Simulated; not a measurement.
Input:

Input:
```yaml
crystal:
  lattice:
    - [0.0, 3.4079045009, 3.4079045009]
    - [3.4079045009, 0.0, 3.4079045009]
    - [3.4079045009, 3.4079045009, 0.0]
  atoms:
    - { symbol: Sn, position: [0.0, 0.0, 0.0] }
    - { symbol: Mg, position: [0.25, 0.25, 0.25] }
    - { symbol: Mg, position: [0.75, 0.75, 0.75] }
kpoints:
  mp_grid: { grid: [10, 10, 10] }
basis: { xc_grid: 2 }
hamiltonian:
  xc: pbe
  pseudopotentials: { kind: paw }
scf:
  occupations: { method: gaussian, width: 0.1 }
relax:
  f_tol: 0.01
  max_steps: 60
  cell: { stress_tol: 0.008 }
output: { eigenvalues: true }
```

Output (shortened):

```
Pseudopotential: Sn, paw, valence charge 14
Pseudopotential: Mg, paw, valence charge 10
Functional definition: PBE
Crystal: 3 atoms, lattice volume = 79.158 Å³
Basis set: ecut = 420 eV, 1471 PW (Γ), exchange–correlation on 72×72×72 points (8 copies of the dense FFT grid, shifted against one another)
Bands: 21, of which v1, the nominal top of the filled ones, is band 17 counted from 1 (16 counted from 0)
Symmetry: 48 space group operations
Space group: Fm-3m (ITA 225), of the structure as read, at distance tolerance 4.3e-5 Å
k-points: 47 of 1000
SCF iter   1: F=—  HF=-9872.397350 eV  |F-HF|=—  |Δ(HF+E_count)|=         —  Δρ=3.10e-3  dr2=1.88e-2  ethr=1.77e-3  ⟨swp⟩=6.0  Hψ=4834  notcnv=0
preconditioner: auto → Kerker (q_TF=auto, 2.370 Å⁻¹)
SCF iter   2: F=—  HF=-9872.394531 eV  |F-HF|=—  |Δ(HF+E_count)|=   2.82e-3  Δρ=2.24e-3  dr2=1.03e-2  ethr=5.52e-5  ⟨swp⟩=1.1  Hψ=1379  notcnv=0
SCF iter   3: F=—  HF=-9872.392211 eV  |F-HF|=—  |Δ(HF+E_count)|=   2.32e-3  Δρ=6.36e-4  dr2=4.85e-4  ethr=3.03e-5  ⟨swp⟩=2.0  Hψ=1171  notcnv=0
SCF iter   4: F=—  HF=-9872.392203 eV  |F-HF|=—  |Δ(HF+E_count)|=   7.99e-6  Δρ=3.58e-4  dr2=2.01e-4  ethr=1.43e-6  ⟨swp⟩=2.0  Hψ=1224  notcnv=0
SCF iter   5: F=—  HF=-9872.392398 eV  |F-HF|=—  |Δ(HF+E_count)|=   1.96e-4  Δρ=1.66e-4  dr2=3.65e-5  ethr=5.92e-7  ⟨swp⟩=2.5  Hψ=1413  notcnv=0
SCF iter   6: F=—  HF=-9872.392434 eV  |F-HF|=—  |Δ(HF+E_count)|=   3.55e-5  Δρ=4.47e-5  dr2=1.82e-6  ethr=1.07e-7  ⟨swp⟩=2.9  Hψ=1773  notcnv=0
SCF iter   7: F=—  HF=-9872.392436 eV  |F-HF|=—  |Δ(HF+E_count)|=   2.28e-6  Δρ=2.00e-5  dr2=2.88e-7  ethr=5.36e-9  ⟨swp⟩=2.0  Hψ=1790  notcnv=0
SCF iter   8: F=-9872.392436 eV  HF=-9872.392436 eV  |F-HF|=1.47e-9  |Δ(HF+E_count)|=   1.21e-7  Δρ=3.85e-6  dr2=1.34e-8  ethr=2.94e-10  ⟨swp⟩=6.5  Hψ=4288  notcnv=0
SCF 1 converged in 8 iterations: F = -9872.392436 eV  dr2 = 1.34e-8
relax step   1: F+E_penalty+E_count = -9872.39243632 eV  Δ(F+E_penalty+E_count) = +0.000e0 eV  max|allowed force component| = 2.159e-17 eV/Å  Δτ_max = 0.0000 Å  P = +0.010 GPa  Ω = 79.158 Å³  (8 SCF iters, dr2 threshold 1.00e-7 eV, accepted)
Crystal: 3 atoms, lattice volume = 79.179 Å³
iter 1 solved again at ethr=1.80e-10 eV; its pass at ethr=3.10e-3 eV (dr2=6.11e-8 eV) is discarded
SCF iter   1: F=—  HF=-9872.392432 eV  |F-HF|=—  |Δ(HF+E_count)|=         —  Δρ=6.55e-6  dr2=3.77e-8  ethr=1.80e-10  ⟨swp⟩=3.0  Hψ=5739  notcnv=0
preconditioner: auto → Kerker (q_TF=auto, 2.370 Å⁻¹)
SCF iter   2: F=—  HF=-9872.392436 eV  |F-HF|=—  |Δ(HF+E_count)|=   3.47e-6  Δρ=4.42e-6  dr2=2.03e-8  ethr=1.11e-10  ⟨swp⟩=2.0  Hψ=1165  notcnv=0
SCF iter   3: F=—  HF=-9872.392436 eV  |F-HF|=—  |Δ(HF+E_count)|=   2.82e-9  Δρ=1.18e-6  dr2=3.24e-9  ethr=5.98e-11  ⟨swp⟩=2.0  Hψ=1172  notcnv=0
SCF iter   4: F=—  HF=-9872.392436 eV  |F-HF|=—  |Δ(HF+E_count)|=  2.78e-10  Δρ=5.62e-7  dr2=5.17e-10  ethr=9.53e-12  ⟨swp⟩=2.0  Hψ=1194  notcnv=0
SCF iter   5: F=-9872.392436 eV  HF=-9872.392436 eV  |F-HF|=8.00e-11  |Δ(HF+E_count)|=  3.78e-10  Δρ=2.28e-7  dr2=7.43e-11  ethr=1.00e-12  ⟨swp⟩=5.0  Hψ=3236  notcnv=0
SCF 2 converged in 5 iterations: F = -9872.392436 eV  dr2 = 7.43e-11
relax step   2: F+E_penalty+E_count = -9872.39243574 eV  Δ(F+E_penalty+E_count) = +5.777e-7 eV  max|allowed force component| = 2.159e-17 eV/Å  Δτ_max = 0.0000 Å  P = -0.001 GPa  Ω = 79.179 Å³  energy of the carried Pulay correction = -1.232e-6 eV  (5 SCF …
Crystal: 3 atoms, lattice volume = 79.179 Å³
iter 1 solved again at ethr=7.38e-8 eV; its pass at ethr=3.10e-3 eV (dr2=2.51e-5 eV) is discarded
SCF iter   1: F=—  HF=-9872.392432 eV  |F-HF|=—  |Δ(HF+E_count)|=         —  Δρ=8.01e-7  dr2=7.14e-10  ethr=7.38e-8  ⟨swp⟩=3.3  Hψ=7461  notcnv=0
preconditioner: auto → Kerker (q_TF=auto, 2.370 Å⁻¹)
SCF iter   2: F=—  HF=-9872.392436 eV  |F-HF|=—  |Δ(HF+E_count)|=   4.44e-6  Δρ=4.70e-7  dr2=1.35e-10  ethr=2.10e-12  ⟨swp⟩=3.9  Hψ=2513  notcnv=0
SCF iter   3: F=—  HF=-9872.392436 eV  |F-HF|=—  |Δ(HF+E_count)|=  4.55e-11  Δρ=2.76e-7  dr2=5.46e-11  ethr=3.98e-13 (applied; sched 1.00e-12)  ⟨swp⟩=2.0  Hψ=1224  notcnv=0
SCF iter   4: F=—  HF=-9872.392436 eV  |F-HF|=—  |Δ(HF+E_count)|=  3.09e-11  Δρ=1.10e-7  dr2=1.31e-11  ethr=1.61e-13 (applied; sched 1.00e-12)  ⟨swp⟩=3.0  Hψ=1794  notcnv=0
SCF iter   5: F=—  HF=-9872.392436 eV  |F-HF|=—  |Δ(HF+E_count)|=  1.27e-11  Δρ=9.71e-8  dr2=7.74e-12  ethr=3.87e-14 (applied; sched 1.00e-12)  ⟨swp⟩=2.0  Hψ=1155  notcnv=0
SCF iter   6: F=—  HF=-9872.392436 eV  |F-HF|=—  |Δ(HF+E_count)|=  1.82e-12  Δρ=6.91e-8  dr2=4.05e-12  ethr=2.28e-14 (applied; sched 1.00e-12)  ⟨swp⟩=1.9  Hψ=1032  notcnv=0
SCF iter   7: F=-9872.392436 eV  HF=-9872.392436 eV  |F-HF|=0.00e0  |Δ(HF+E_count)|=    0.00e0  Δρ=2.90e-8  dr2=7.04e-13  ethr=1.00e-12  ⟨swp⟩=4.0  Hψ=4126  notcnv=0
SCF 3 converged in 7 iterations: F = -9872.392436 eV  dr2 = 7.04e-13
relax step   3: F+E_penalty+E_count = -9872.39243634 eV  Δ(F+E_penalty+E_count) = -5.961e-7 eV  max|allowed force component| = 4.549e-17 eV/Å  Δτ_max = 0.0000 Å  P = -0.001 GPa  Ω = 79.179 Å³  stress off target by 5.63e-4 GPa  SCF on the basis re-selected at …
basis re-selected at this cell: Δ(F+E_penalty+E_count) = -5.961e-7 eV, ΔP = +0.000 GPa vs the last step
the relaxation is at rest under the 48 symmetry operations that the run kept from its start: a minimum is not shown …
SCF converged after 7 iterations
Stability not checked: this state was not tested for a lower state beside it, because too few of the mixer's solves of this state at the end of the SCF gave a …
Free energy (F): -9872.392436 eV
Harris-Foulkes:  -9872.392436 eV  (|F-HF|=0.00e0)
Internal energy: -9872.390568 eV  (E = F + TS)
E sigma→0 (E₀):  -9872.391502 eV
Entropy (-TS):   -0.001869 eV (-0.623 meV/atom)
Fermi energy:    6.752009 eV
--- Per-component energies (eV) ---
  E_band       = -835.007837
  E_kinetic    = 338.386812
  E_local      = -4422.161916  (includes V_loc(G=0)·N_el)
  E_nonlocal   = 159.058465
  E_hartree    = 1837.815101
  E_xc         = -439.420778
  E_vxc        = -169.716770  (∫ρ·V_xc dr)
  E_paw        = -4723.791432  (= ΣΔE_a)
  E_vpaw       = -416.204625  (= ΣTr[D̂ρ^β])
  E_aug_tail   = -0.000003  (compensation charges beyond the density's cutoff)
  E_ewald      = -2622.276817
  E_smearing   = -0.001869  (= −TS)
  E_closure    =  0.000000  (closes the sum)
  Σ components = -9872.392436   (vs F -9872.392436, Δ=0.00e0)
  [band-id]    e_kinetic+e_local+e_nonlocal+2·e_hartree+e_vxc+e_vpaw+e_augmentation_tail = -835.007834   (vs E_band -835.007837, Δ=3.16e-6)
--- Forces (eV/Å), atoms counted from 1 ---
  atom   1  Sn     0.00000000     0.00000000     0.00000000
  atom   2  Mg     0.00000000     0.00000000     0.00000000
  atom   3  Mg     0.00000000     0.00000000     0.00000000
  max |Σ_I F_I| component: 3.70e-17 eV/Å
--- Stress (GPa, compression-positive) ---
       -0.000563       0.000000       0.000000
        0.000000      -0.000563       0.000000
        0.000000       0.000000      -0.000563
  P = ⅓ Tr σ = -0.0006 GPa (-0.006 kbar)
--- Band table (eV; the first three rows and the last of 47) ---
  k-point 0: bands = ["-69.7767", "-69.7757", "-36.5330", "-36.5330", "-36.5330", "-36.5267", "-36.5267", "-36.5267", "-14.1626", "-14.1626", "-14.1626", "-14.1274", "-14.1274", "-2.1968", "6.7988", "6.7988", "6.7988", "8.0844", "8.9134", "8.9134", "8.9134"]
  k-point 1: bands = ["-69.7767", "-69.7757", "-36.5329", "-36.5329", "-36.5329", "-36.5269", "-36.5269", "-36.5269", "-14.1626", "-14.1623", "-14.1623", "-14.1274", "-14.1274", "-2.1174", "5.8570", "6.6717", "6.6717", "8.3052", "9.1110", "9.1110", "9.3208"]
  k-point 2: bands = ["-69.7766", "-69.7757", "-36.5325", "-36.5324", "-36.5324", "-36.5274", "-36.5273", "-36.5273", "-14.1625", "-14.1616", "-14.1616", "-14.1273", "-14.1273", "-1.8869", "4.5263", "6.4168", "6.4168", "7.9530", "9.4008", "9.4008", "10.5146"]
  k-point 46: bands = ["-69.7762", "-69.7761", "-36.5342", "-36.5340", "-36.5311", "-36.5287", "-36.5259", "-36.5257", "-14.1628", "-14.1600", "-14.1567", "-14.1283", "-14.1256", "-0.4517", "2.7870", "3.4091", "4.2064", "8.8511", "8.8636", "10.6041", "10.6600"]
--- Relaxed structure (2 steps of the walk, 2 accepted, 1 SCFs on fresh bases) ---
  F+E_penalty+E_count = -9872.39243634 eV   max|allowed force component| = 4.549e-17 eV/Å   (the final SCF, on the basis selected at the relaxed cell)
  cell:  # Å, volume = 79.1788 Å³
    - [0.0, 3.408209945753932, 3.408209945753932]
    - [3.408209945753932, 0.0, 3.408209945753932]
    - [3.408209945753932, 3.408209945753932, 0.0]
  atoms:
    - { symbol: Sn, position: [0.0, 0.0, 0.0] }
    - { symbol: Mg, position: [0.25, 0.25, 0.25] }
    - { symbol: Mg, position: [0.75, 0.75, 0.75] }
```

Cost: around 11 core-seconds (rough) on shared cores.

The PBE relaxation kept the symmetry of its start. Spin–orbit coupling is left out wherever it is not named.

Potentials: the later of the program's two PAW sets.

The program is a plane-wave DFT code.
